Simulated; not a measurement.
In PBE (plane waves, PAW), WS in the hexagonal phase (P-6m2; W on 1a, S on 1d) relaxes to a = 3.113 Å, c = 3.460 Å. W has 6 nearest neighbours from 2.49 Å (trigonal prismatic); S has 6 nearest neighbours from 2.49 Å (trigonal prismatic). Against the elements it lies at 0.16 eV/atom, with no fitted shifts.

Electronic character: metallic (no gap). Gap from PBE with spin–orbit coupling: none (metallic). The magnetic state found is non-magnetic (starting moments vanished).

The bulk modulus is 216 GPa.

The start of the workflow was typed in or built on a structure type; neither database checked (COD, Materials Project) lists it. Whether it is the stable phase at ambient conditions was not checked. Symmetry was held in the PBE relaxation; its stability against distortions is not shown here. The workflow began spin-polarised and lost its moments. Its formation energy is positive at this level, so the cell may be metastable or incomplete. The references are the lowest solids computed at this level, not always the standard phases. Scalar-relativistic: spin–orbit coupling is off unless named, which matters more the heavier the elements.

Potentials: the earlier of the program's two PAW sets.
